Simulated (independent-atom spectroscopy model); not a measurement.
# Ion backscattering of Sr₃CoRuO₆

Material: Sr₃CoRuO₆, density 5.631 g/cm³ (from a DFT-relaxed cell). Simulated ion backscattering from a thin film (Rutherford cross sections with L'Ecuyer screening, mean atomic weights, no energy loss or resonances); ideal resolution, and atoms about as light as the ion give no peak.

Conditions: 2.3 MeV ⁴He ions, scattering angle 150°.

```
energy (keV)  assignment  relative intensity  kinematic factor  cross section (b/sr)
         885           O                 8.0            0.3848                0.0643
        1784          Co                16.8            0.7758                 0.811
        1939          Sr               100.0            0.8431                  1.61
        1984          Ru                44.7            0.8625                  2.16
```
